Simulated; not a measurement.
Al3In: course of a relaxation

Method: DFT PBE, scalar-relativistic, plane waves, PAW. Settings: 420 eV cutoff, 8×8×8 k-mesh, Gaussian smearing of 0.10 eV, no spin polarisation.

What was changed: 2 of 8 Al sites taken by In, cell and atoms relaxed.

Command:

```bash
dft run input.yaml --threads 1 --pin off --max-ram 2560MiB --backend cpu --events-out ev --progress --plain --runs-dir out
```

Input:

```yaml
crystal:
  lattice:
    - [-4.2301272619, 4.2301272619, 0.0]
    - [-4.2301272619, 0.0, 4.2301272619]
    - [0.0, 4.2301272619, 4.2301272619]
  atoms:
    - { symbol: In, position: [0.0, 0.0, 0.0] }
    - { symbol: Al, position: [0.5, 0.0, 0.0] }
    - { symbol: Al, position: [0.0, 0.5, 0.0] }
    - { symbol: Al, position: [0.0, 0.0, 0.5] }
    - { symbol: Al, position: [0.5, 0.5, 0.0] }
    - { symbol: Al, position: [0.5, 0.0, 0.5] }
    - { symbol: Al, position: [0.0, 0.5, 0.5] }
    - { symbol: In, position: [0.5, 0.5, 0.5] }
basis:
  ecutwfc: 420
kpoints:
  mp_grid: { grid: [8, 8, 8] }
hamiltonian:
  xc: pbe
scf:
  occupations: { method: gaussian, width: 0.1 }
output:
  forces: true
  stress: true
  eigenvalues: true
relax:
  adjacent_minimum: "off"
  f_tol: 0.015
  max_steps: 60
  cell: { stress_tol: 0.15 }
```

F is the free energy. Steps run on the plane waves of an earlier cell, but the last one, and at times one on the way, on a freshly chosen basis, so a repeated geometry can differ a little in energy.

Steps:

```tsv
step	F − F(1) (eV)	largest force component (eV/Å)	V (Å³/atom)	P (GPa)
1	0.0000	0.000	18.923	1.13
2	-0.0064	0.000	19.446	-0.51
3	-0.0090	0.000	19.281	-0.02
4	-0.0098	0.000	19.281	-0.01
```

Relaxed structure:

```yaml
crystal:
  lattice:
    - [-4.25663, 4.25663, 0.00000]
    - [-4.25663, 0.00000, 4.25663]
    - [0.00000, 4.25663, 4.25663]
  atoms:
    - { symbol: In, position: [0.00000, 0.00000, 0.00000] }
    - { symbol: Al, position: [0.50000, 0.00000, 0.00000] }
    - { symbol: Al, position: [0.00000, 0.50000, 0.00000] }
    - { symbol: Al, position: [0.00000, 0.00000, 0.50000] }
    - { symbol: Al, position: [0.50000, 0.50000, 0.00000] }
    - { symbol: Al, position: [0.50000, 0.00000, 0.50000] }
    - { symbol: Al, position: [0.00000, 0.50000, 0.50000] }
    - { symbol: In, position: [0.50000, 0.50000, 0.50000] }
```

It takes space group Pm-3m (No. 221, cubic). The conventional cell has a = 4.257 Å, b = 4.257 Å, c = 4.257 Å, α = 90.00°, β = 90.00°, γ = 90.00°. In (site symmetry m-3m) has 12 Al at 3.01 Å as nearest neighbours. Around Al (site symmetry 4/mmm) lie 8 Al at 3.01 Å and 4 In at 3.01 Å.

The run converged. The run took 18 s on 1 thread of Intel(R) Xeon(R) 6975P-C (Granite Rapids) (shared host), peak memory 0.49 GiB.